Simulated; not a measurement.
An input:

Input:
```yaml
crystal:
  lattice:
    - [1.4670176378, 0.8469830281, 4.7943]
    - [-1.4670176378, 0.8469830281, 4.7943]
    - [0.0, -1.6939660562, 4.7943]
  atoms:
    - { symbol: Al, position: [0.0, 0.0, 0.0] }
    - { symbol: N, position: [0.875, 0.875, 0.875] }
    - { symbol: C, position: [0.5, 0.5, 0.5] }
    - { symbol: C, position: [0.374967, 0.374967, 0.374967] }
kpoints:
  mp_grid: { grid: [9, 9, 9] }
basis: { xc_grid: 2 }
hamiltonian:
  xc: pbe
  pseudopotentials: { paw: { folder: ./paw }, kind: paw }
scf:
  occupations: { method: gaussian, width: 0.05 }
relax:
  f_tol: 0.02
  max_steps: 150
  cell: {}
output: { eigenvalues: true }
```

Problem. How many symmetry operations and irreducible k-points will the run report?

Solution. 6 operations, 85 of 729 k-points.

Problem. With a cutoff of 420 eV, how many plane waves at Γ?

Solution. 683.

It took around 80 core-seconds (rough) on shared server cores.

Space group R3m. The start of the workflow was typed in or built on a structure type; neither database checked (COD, Materials Project) lists it. Its standing as an ambient phase is unchecked. The PBE relaxation kept the symmetry of its start; its stability against distortions is not shown here. Its formation energy is positive at this level, so the cell may be metastable or incomplete.

Potentials: the earlier of the program's two PAW sets.

The program is a plane-wave DFT code.
